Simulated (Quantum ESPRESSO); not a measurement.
## How field gradients follow strain in LiHF$_{2}$ (C2/m)

```xyz
4
Lattice="2.5475 -1.5349 0.0000 2.5475 1.5349 0.0000 -2.5269 0.0000 4.2015" Properties=species:S:1:pos:R:3 pbc="T T T"
Li     0.0000     0.0000     0.0000
H     -1.2635     0.0000     2.1008
F     -0.8454     0.0000     3.1640
F      3.4135     0.0000     1.0376
```
The cell was made here from a computed Materials Project entry: atoms relaxed in the unchanged cell (PBE without dispersion, pw.x of a modified build of Quantum ESPRESSO, symmetry kept). The parent is LiHF2 in C2/m; whether this form has been observed was not checked. Stability against distortions was not tested.

The last row's change in full: strained by +2 % along the unique axis and by -1 % across it, atoms relaxed (PBE, pw.x of Quantum ESPRESSO); the other rows go along the same path.

Method: field gradients by the PAW reconstruction of the field gradient on a scalar-relativistic PBE ground state (Quantum ESPRESSO, JTH datasets), 30 Ha, k-mesh 9×9×5 through Γ. Values are those of the named site's first atom. Cores are frozen. Against all-electron runs on small test molecules, this scheme's |Vzz| missed by +6 % on Li, −3 to +1 % on H, −6 to +4 % (−29 % in KF) on F.

Unchanged cell: Vzz F (a.u.) = 1.083.

### Question
How do these values move along the path (axial strain (%): -2, -1, +1, +2)?

### Answer
```csv
axial strain (%),Vzz F (a.u.)
-2,1.104
-1,1.093
0,1.083
+1,1.072
+2,1.062
```
